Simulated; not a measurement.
# Does RbP2Ir in P-3m1 form from PIr2 and Rb2P3?

Plane-wave DFT with scalar-relativistic PAW potentials, cutoff 420 eV, Γ-centred meshes chosen by cell and gap, Gaussian smearing with energies taken to zero width. Every cell was relaxed (cell and atoms) in a run of its own, within the symmetry of its start. Functional: PBE.

The ternary relaxed to P-3m1, 4 atoms in the computed cell, a = 3.987 Å, c = 6.895 Å; sites (symmetry × multiplicity) Rb -3m. × 1, P 3m. × 2, Ir -3m. × 1.

Total energies hold large constants for each element; a whole number of eV per atom of each element is taken off below, which cancels in a balanced reaction.

```tsv
compound	lowest structure computed	structures tried	V (Å³/atom)	gap on mesh (eV)	E (eV per formula unit, common shift removed)
RbP2Ir	P-3m1	1	23.73	0.00	-1.2262
PIr2	Fm-3m	5	14.52	0.00	-1.4995
Rb2P3	Fmmm	3	33.11	0.75	-2.0446
```

Q: Balance the reaction and work out its energy at 0 K.

A: The balance is 1/2 PIr2 + 1/2 Rb2P3 → RbP2Ir. ΔE = 0.546 eV per formula unit, 136 meV/atom, and the volume changes by -9.2 %. This form of the ternary lies above these binaries, so at 0 K it is at best metastable, by at least this much. The ternary is denser, so pressure favours it: ΔE/ΔV with rigid cells gives about 9 GPa, a scale only, since the binaries may first turn into denser forms of their own. A lower form of a binary that wasn't tried would raise the value, and a lower form of the ternary would lower it.

Spin-orbit coupling is left out, which matters for the bands of heavy elements.

Cost: 3 timed runs behind this (PBE cell relaxation; inputs of 3 to 10 atoms) took 11 s to 3.6 min of wall time each, on one thread of various Arm Neoverse and Intel Xeon processors. Launch command: `dft run input.yaml --threads 1 --pin off --max-ram 2560MiB --backend cpu --events-out ev --progress --plain --runs-dir out`. The hosts were shared with other jobs. The program was a development build.
